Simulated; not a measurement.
Problem. Free-standing sheets of CaI2, 1T layer and MoS2, 1H layer are relaxed with r²SCAN+D4 (plane waves, PAW), and their levels computed with HSE06. Aligned at the vacuum level, what band offsets and what type of junction result?

Solution. CaI2: VBM -7.40, CBM -2.39 eV; MoS2: VBM -6.39, CBM -4.24 eV. Valence offset 1.01 eV (MoS2 higher), conduction offset 1.85 eV (MoS2 lower): type I (straddling).

Mismatch of the primitive lattice constants: 4.492 against 3.174 Å, 41.5 %.

Natural alignment of Kohn–Sham levels: no interface dipole, strain or quasiparticle shift.

All cells were relaxed under the symmetry of their starts (and spin orders); stability against distortions was not tested throughout. Rows with no word on spin ran without spin polarisation. Spin–orbit coupling is left out wherever it is not named.

Potentials: the later of the program's two PAW sets.

Edges and masses are those of Kohn–Sham bands, whose gap is no quasiparticle gap.
